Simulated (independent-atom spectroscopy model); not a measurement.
X-ray reflectivity of Al / SiC

Simulated: specular X-ray reflectivity by Parratt recursion with Névot-Croce roughness and Henke factors; no beam divergence or background; θ is the grazing angle of incidence, not 2θ. Photon energy 17479.3 eV; layers from the top.

| layer | density (g/cm³) | thickness (nm) | roughness of its top (nm) |
| --- | --- | --- | --- |
| Al | 2.65 | 40.8 | 0.22 |
| SiC | 3.21 | substrate | 0.6 |

| θ (°) | log₁₀ R |
| --- | --- |
| 0.06 | 0.00 |
| 0.07 | 0.00 |
| 0.08 | 0.00 |
| 0.09 | -0.01 |
| 0.1 | -0.01 |
| 0.11 | -0.05 |
| 0.12 | -0.14 |
| 0.13 | -1.96 |
| 0.14 | -1.14 |
| 0.15 | -1.26 |
| 0.16 | -1.91 |
| 0.17 | -1.95 |
| 0.18 | -1.72 |
| 0.19 | -1.89 |
| 0.2 | -2.36 |
| 0.21 | -2.42 |
| 0.22 | -2.19 |
| 0.23 | -2.25 |
| 0.24 | -2.59 |
| 0.25 | -2.86 |
| 0.26 | -2.64 |
| 0.27 | -2.56 |
| 0.28 | -2.73 |
| 0.29 | -3.08 |
| 0.3 | -3.10 |
| 0.31 | -2.90 |
| 0.32 | -2.90 |
| 0.33 | -3.13 |
| 0.34 | -3.41 |
| 0.35 | -3.30 |
| 0.36 | -3.15 |
| 0.37 | -3.21 |
| 0.38 | -3.46 |
| 0.39 | -3.65 |
| 0.4 | -3.49 |
| 0.41 | -3.38 |
| 0.42 | -3.48 |
| 0.43 | -3.74 |
| 0.44 | -3.84 |
| 0.45 | -3.67 |
| 0.46 | -3.60 |
| 0.47 | -3.72 |
| 0.48 | -3.97 |
| 0.49 | -4.01 |
| 0.5 | -3.85 |
| 0.51 | -3.81 |
| 0.52 | -3.94 |
| 0.53 | -4.16 |
| 0.54 | -4.16 |
| 0.55 | -4.01 |
| 0.56 | -4.00 |
| 0.57 | -4.14 |
| 0.58 | -4.33 |
| 0.59 | -4.30 |
| 0.6 | -4.17 |
| 0.61 | -4.17 |
| 0.62 | -4.32 |
| 0.63 | -4.48 |
| 0.64 | -4.43 |
| 0.65 | -4.33 |

The reflectivity stays below one half from 0.13° on. Away from its ends the grid shows 12 minima deeper than 0.02 in log₁₀ R, and log₁₀ R is -4.3 at 0.65°.
